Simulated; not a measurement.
SnS2 (CdI2 type)

```yaml
crystal:
  lattice:
    - [3.66128, 0.00000, 0.00000]
    - [-1.83064, 3.17076, 0.00000]
    - [0.00000, 0.00000, 5.96463]
  atoms:
    - { symbol: Sn, position: [0.00000, 0.00000, 0.00000] }
    - { symbol: S, position: [0.33333, 0.66667, 0.24553] }
    - { symbol: S, position: [0.66667, 0.33333, 0.75447] }
```

The slice is a (-1 1 0 2) plane (indices of the conventional cell) through the point (0.667, 0.333, 0.754) (fractional), spanned by u = [110] and v = [1 -1 1] in vectors of this cell: u (3.66 Å) and v (8.71 Å, at 90° to u). It covers one period; positions are fractions (u, v).

Computed with r2SCAN+rVV10 (plane waves to 500 eV, PAW, scalar-relativistic). k mesh 10×10×6. Inside the PAW spheres the values are not all-electron values, and peaks at nuclei hang on which shells count as valence. SnS2 was relaxed with its symmetry unable to fall. The PAW data are the program's earlier set.

**Question.** Predict the map of the density of the lowest conduction band (whole band as if filled, smooth part) on the slice.

**Answer.** 
```
|6751000157|
|7631000136|
|3210000012|
|1000000000|
|0000000000|
|0000000000|
|0000000000|
|0110000011|
|2221000122|
|5542000245|
|5532000235|
|1111000111|
|0000000000|
|2210000012|
|6641000146|
|5662000266|
|3562000265|
|5762000267|
|6641000146|
|2210000012|
|0000000000|
|4431000134|
|6972000279|
|0782000287|
```
Scale: ten equal steps from 0.003 (start of '0') to 0.144 (end of '9'), in the order '0123456789'. Values: density of the lowest conduction band (whole band as if filled, smooth part) in e/Å³. The map has 10 points along u (one character each, u = 0 at the left) and 24 along v (v = 0 in the bottom row).
